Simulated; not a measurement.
Property card for VO2

VO₂:
```yaml
crystal:
  lattice:
    - [4.58428, 0.00000, 0.00000]
    - [0.00000, 4.58428, 0.00000]
    - [0.00000, 0.00000, 2.83851]
  atoms:
    - { symbol: V, position: [0.00000, 0.00000, 0.00000] }
    - { symbol: V, position: [0.50000, 0.50000, 0.50000] }
    - { symbol: O, position: [0.30003, 0.30003, 0.00000] }
    - { symbol: O, position: [0.69997, 0.69997, 0.00000] }
    - { symbol: O, position: [0.19997, 0.80003, 0.50000] }
    - { symbol: O, position: [0.80003, 0.19997, 0.50000] }
```
The run is spin-polarised; directions of the spins, atom by atom: ↓ ↓ 0 0 0 0.

Space group P4_2/mnm (No. 136), rutile; conventional cell a = b = 4.5843 Å, c = 2.8385 Å, α = β = γ = 90.00°.

Method: plane-wave PAW PBE. Structure relaxed to zero pressure with the same functional. Other levels are named where they apply.

**Cell and energy**

```yaml
volume_per_atom: 9.94 Å³
density: 4.62 g/cm³
Formation energy from the elements (no fitted shifts): -2.33 eV/atom
```

**Electronic structure**

```yaml
electronic_character: metallic (no gap)
Density of states at the Fermi level: 0.50 states/eV per atom (mean over ±0.08 eV)
```

**Magnetism**

```yaml
magnetic_order: ferromagnetic
net_moment: 0.33 μB per atom
```

**Mechanics**

```yaml
Bulk modulus (Birch–Murnaghan fit): 221 GPa
Pressure derivative B′: 5.5
```

This is a known high-temperature phase of the composition, computed here at zero pressure and temperature. The cell was relaxed with PBE under the symmetry of its start; its stability against distortions is not shown here. Spin order of the final state: ferromagnetic, chosen from 5 collinear starts compared on coarse meshes (ties went to the first, and starts can fall back to one state), not a proven ground state. No Hubbard U is applied. Real rutile VO₂ is a paramagnetic metal without long-range magnetic order; the ferromagnetism here is a result of the PBE calculation. The references are the lowest solids computed at this level, not always the standard phases (solids in place of the gases).

Potentials: the earlier of the program's two PAW sets.
